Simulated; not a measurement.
Property card for AlNi

AlNi:
```cif
data_Al2Ni2
_chemical_formula_sum 'Ni2 Al2'
_space_group_name_H-M_alt 'P 1'
_space_group_IT_number 1
_cell_length_a 4.08744
_cell_length_b 4.08744
_cell_length_c 4.08744
_cell_angle_alpha 60.000
_cell_angle_beta 60.000
_cell_angle_gamma 60.000
loop_
_space_group_symop_operation_xyz
  'x, y, z'
loop_
_atom_site_label
_atom_site_type_symbol
_atom_site_fract_x
_atom_site_fract_y
_atom_site_fract_z
_atom_site_occupancy
Ni1 Ni 0.00000 0.00000 0.00000 1
Ni2 Ni 0.25000 0.25000 0.25000 1
Al1 Al 0.50000 0.50000 0.50000 1
Al2 Al 0.75000 0.75000 0.75000 1
```

Space group Fd-3m (No. 227); conventional cell a = b = c = 5.781 Å, α = β = γ = 90.00°.

Method: PBEsol (plane waves, PAW). The cell and atoms are relaxed at this level. Other levels are named where they apply.

**Cell and energy**

```
Item                                                          Result
-----------------------------------------------------  -------------
Volume per atom                                             12.07 Å³
Density                                                   5.89 g/cm³
Formation energy from the elements (no fitted shifts)  -0.34 eV/atom
```

**Electronic structure**

```
Item                                                                        Result
------------------------------------  --------------------------------------------
Electronic character                                             metallic (no gap)
Density of states at the Fermi level  0.44 states/eV per atom (mean over ±0.08 eV)
```

**Magnetism**

```
Quantity                                           Value
--------------  ----------------------------------------
Magnetic order  non-magnetic (starting moments vanished)
```

**Mechanics**

```
Quantity                                                                Value
-------------------------------------  --------------------------------------
Bulk modulus (Birch–Murnaghan fit)                                    160 GPa
Pressure derivative B′                                                    4.4
Elastic constants (relaxed ions, GPa)         C11 = 131, C12 = 174, C44 = 112
Mechanical stability                   unstable (C has a negative eigenvalue)
```

**Phonons**

```
Property                                        Value
-----------------------------  ----------------------
Highest zone-centre frequency                395 cm⁻¹
Zone-centre stability          no imaginary mode at Γ
```

The start of the workflow was typed in or built on a structure type; neither database checked (COD, Materials Project) lists it. It is not the phase usual at ambient conditions (space group No. 221). Symmetry was held in the PBEsol relaxation. The workflow began spin-polarised and lost its moments. As this level gives no gap, shear constants depend on the k-mesh and smearing (Fermi–Dirac, 0.1 eV here). As this level gives no gap, phonon frequencies hold no LO–TO term and depend on the k-mesh and smearing (Fermi–Dirac, 0.1 eV here). The references are the lowest solids computed at this level, not always the standard phases.

Potentials: the earlier of the program's two PAW sets. The files were generated under PBE; for other functionals the program regenerates the frozen cores, and for LDA and PBEsol the local potential too.
